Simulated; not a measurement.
SiO₂ in space group Fd-3m (No. 227; Si on 8a, O on 16c) under volume change, LDA (plane waves, PAW), scaled uniformly.

```json
[
 {"V (Å³/atom)": "15.229", "E − E(relaxed) (meV/atom)": "77.1", "P (GPa)": "17.70", "gap on the k-mesh (eV)": "5.44"},
 {"V (Å³/atom)": "15.731", "E − E(relaxed) (meV/atom)": "32.4", "P (GPa)": "10.90", "gap on the k-mesh (eV)": "5.42"},
 {"V (Å³/atom)": "16.233", "E − E(relaxed) (meV/atom)": "7.8", "P (GPa)": "5.04", "gap on the k-mesh (eV)": "5.39"},
 {"V (Å³/atom)": "16.735", "E − E(relaxed) (meV/atom)": "0.0", "P (GPa)": "0.00", "gap on the k-mesh (eV)": "5.33"},
 {"V (Å³/atom)": "17.238", "E − E(relaxed) (meV/atom)": "6.9", "P (GPa)": "-4.35", "gap on the k-mesh (eV)": "5.24"},
 {"V (Å³/atom)": "17.740", "E − E(relaxed) (meV/atom)": "___", "P (GPa)": "___", "gap on the k-mesh (eV)": "___"},
 {"V (Å³/atom)": "18.242", "E − E(relaxed) (meV/atom)": "___", "P (GPa)": "___", "gap on the k-mesh (eV)": "___"}
]
```

### Question
What belongs in the gaps?

### Answer

- 17.740, E − E(relaxed) (meV/atom): 26.6
- 17.740, P (GPa): -8.09
- 17.740, gap on the k-mesh (eV): 5.12
- 18.242, E − E(relaxed) (meV/atom): 57.1
- 18.242, P (GPa): -11.32
- 18.242, gap on the k-mesh (eV): 4.97

### Question
What does a third-order Birch–Murnaghan fit give for V₀, B₀ and B′?

### Answer
V₀ = 16.74 Å³/atom, B₀ = 156 GPa, B′ = 4.0.

### Question
How does the gap respond to pressure near equilibrium?

### Answer
dE_g/d ln V ≈ -2.7 eV, so dE_g/dP = −(dE_g/d ln V)/B₀ ≈ 17 meV/GPa (for the gap sampled on this mesh).

This is the idealised structure of β-cristobalite, a high-temperature phase, computed without thermal motion. Symmetry holds its Si–O–Si links straight at every volume, so B₀ measures the compression of Si–O bonds. The real framework can also tilt its tetrahedra and is far softer. At this level the phase is dynamically unstable (imaginary phonons).

Potentials: the later of the program's two PAW sets.
